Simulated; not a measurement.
Method: PBEsol, scalar-relativistic; no spin polarisation; PAW, 600 eV, 6×6×6 k-mesh, Gaussian smearing of 0.05 eV; PAW files: the program's generated set soft_2.

A crystal of composition X3Cu, relaxed at this level of theory, gives this pattern between 10° and 80°.

Cu Kα1 powder pattern (kinematic, no thermal factors).
2θ (°) (relative intensity): 15.53 (11), 22.03 (10), 27.06 (100), 31.35 (52), 35.16 (6), 38.65 (5), 44.93 (40), 47.82 (4), 50.58 (2), 53.24 (48), 55.80 (14), 58.30 (2), 60.72 (3), 65.42 (7), 67.69 (2), 69.94 (2), 72.15 (20), 74.33 (19), 76.50 (2)

Problem. Which lattice and cell does the pattern come from?

Solution. Cubic, space group Pm-3m (No. 221), a = 5.702 Å, b = 5.702 Å, c = 5.702 Å, α = 90.00°, β = 90.00°, γ = 90.00°. The line positions fix the lattice at most, not the space group, and lines under 1 % of the strongest aren't listed; this is the group of the computed cell.

A compound X3Cu has these computed properties.

```json
{
 "Band gap": "zero (metallic)",
 "Density of states at the Fermi level": "1.5 states/(eV·atom)",
 "Formation energy from the elements (0 K, uncorrected)": "0.41 eV/atom (unstable against the elements)"
}
```

Sites: X on 3c, Cu on 1a.

Problem. Which element is X?
A. Ra
B. Fr
C. Ac
D. Th

Solution. A. X is Ra, so the compound is Ra3Cu.

The cell came from substitution into a structure type; no database entry of this phase was matched, which doesn't show that none exists.

Spin–orbit coupling, which matters for such heavy elements, is left out.

Time and hardware: 5 of the runs behind this (PBEsol single point; inputs of 4 atoms) took 16 to 51 s of wall time each (median 18 s), on 4 threads (processor not recorded). The program was a development build.
